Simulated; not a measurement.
## Calculated ²⁰⁹Bi NMR of the central transition for Bi2Se3

Cell: a computed structure from the Materials Project (it need not be an observed phase) whose atoms were relaxed with PBE, the cell held.

```
CELL_PARAMETERS angstrom
2.09568 1.20994 9.97623
-2.09568 1.20994 9.97623
0.00000 -2.41989 9.97623
ATOMIC_POSITIONS crystal
Bi 0.39818 0.39818 0.39818
Bi 0.60182 0.60182 0.60182
Se 0.00000 0.00000 0.00000
Se 0.21632 0.21632 0.21632
Se 0.78368 0.78368 0.78368
```

Atoms are numbered from 1 in the order listed; like atoms form one site, named after its first atom.

Computed with an electronic-structure code: DFT, r2SCAN, plane waves and PAW, scalar-relativistic, 500 eV cutoff, Γ-centred 8×8×8 k-points, Fermi–Dirac smearing 0.02 eV.

²⁰⁹Bi has I = 9/2 and Q = -516.0 mb (Pyykkö 2018); at 11.7 T its Larmor frequency is ν₀ = 81.5 MHz (from the bare nuclear moment; shielding lowers the observed one by a per cent or two). Only the quadrupole interaction is simulated: positions count from each site's isotropic chemical shift, and J coupling is left out, as are shift anisotropy and dipolar coupling, which fast spinning averages.

**Question.** Simulate the second-order pattern (fast magic-angle spinning, Gaussian broadening 0.2 kHz) of site Bi (6 Se at 2.88–3.10 Å).

**Answer.** The calculation gives C_Q = -13.6 MHz and η = 0.00, so ν_Q = 0.567 MHz and the centre of gravity lies at -38.7 ppm (-3.15 kHz).

(offset (kHz), height): (-8.196, 0), (-7.955, 1), (-7.713, 4), (-7.472, 4), (-7.231, 4), (-6.989, 5), (-6.748, 5), (-6.507, 5), (-6.265, 5), (-6.024, 5), (-5.783, 5), (-5.541, 5), (-5.300, 6), (-5.059, 26), (-4.817, 77), (-4.576, 49), (-4.334, 39), (-4.093, 35), (-3.852, 33), (-3.610, 32), (-3.369, 31), (-3.128, 31), (-2.886, 31), (-2.645, 32), (-2.404, 34), (-2.162, 36), (-1.921, 40), (-1.680, 48), (-1.438, 64), (-1.197, 100), (-0.956, 16), (-0.714, 0)

An axis of threefold or higher order runs through Bi, so V_zz lies along it and η is zero.

Spin–orbit coupling is left out, which by the program's warning shifts gradients at and beside heavy atoms such as Bi by some per cent, and by up to a factor of two. Newer work puts Q(²⁰⁹Bi) near −420 mb, which would lower these couplings by about a fifth.

The run took 8.5 s of wall time (31 s of CPU time) and 1.2 GiB at its peak, on 4 threads of Intel Xeon 6975P-C (Granite Rapids) (x86_64; 44 cores open to the job, memory cap 10.0 GiB, no GPU), a shared host with a load of 0.4 a core.
